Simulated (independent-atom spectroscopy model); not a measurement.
Simulated ion backscattering from a thin film (Rutherford cross sections with L'Ecuyer screening, mean atomic weights, no energy loss or resonances); ideal resolution, and atoms about as light as the ion give no peak. Conditions: 2 MeV ⁴He ions, scattering angle 120°.

Question: Which composition gives this spectrum?

```
energy (keV)  relative intensity
        1612                62.0
        1704               100.0
```

In this model the signal per atom, relative to the largest, is 0.620 for the peak at 1612, 1.00 for the peak at 1704.

A. Fe₂As
B. Fe₁₂As₅
C. FeAs₂
D. FeAs

Answer: D. Assignments: 1612 Fe, 1704 As. Intensity over signal per atom gives Fe 62.0/0.620 ≈ 100, As 100.0/1.00 ≈ 100, in the ratio 1 : 1.
